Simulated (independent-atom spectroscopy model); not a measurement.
Calculated thin-foil intensities (RBEB ionisation, xraylib yields and rates) for an ideal detector. Only a fixed set of main lines is modelled (Kα, Kβ; from Sc Lℓ, Lη, Lα, Lβ1-4,6,15, Lγ1-3; from Gd Mα and Mβ, which are rough), and Siegbahn partners within 80 eV are merged at their weighted mean. Lines under 0.5 % are left out. Conditions: 300 keV beam, spectrum up to 10 keV.

**Question.** Every element of the compound shows at least one peak. Which elements are present, and in what ratio?

| energy (keV) | relative intensity |
| --- | --- |
| 0.446 | 7.5 |
| 0.454 | 2.5 |
| 0.511 | 29.8 |
| 0.518 | 10.4 |
| 0.525 | 29.4 |
| 0.590 | 2.6 |
| 0.677 | 100.0 |
| 4.950 | 82.7 |
| 5.427 | 10.9 |

In this model the signal per atom, relative to the largest, is 1.00 for the peak at 4.950, 0.474 for the peak at 0.525, 0.537 for the peak at 0.677.

**Answer.** V₄O₃F₉. Assignments: 0.446 V Lℓ, 0.454 V Lη, 0.511 V Lα1,2, 0.518 V Lβ1, 0.525 O Kα1,2, 0.590 V Lβ3,4, 0.677 F Kα1,2, 4.950 V Kα1,2, 5.427 V Kβ1,3. Intensity over signal per atom gives V 82.7/1.00 ≈ 83, O 29.4/0.474 ≈ 62, F 100.0/0.537 ≈ 190, in the ratio 4 : 3 : 9.
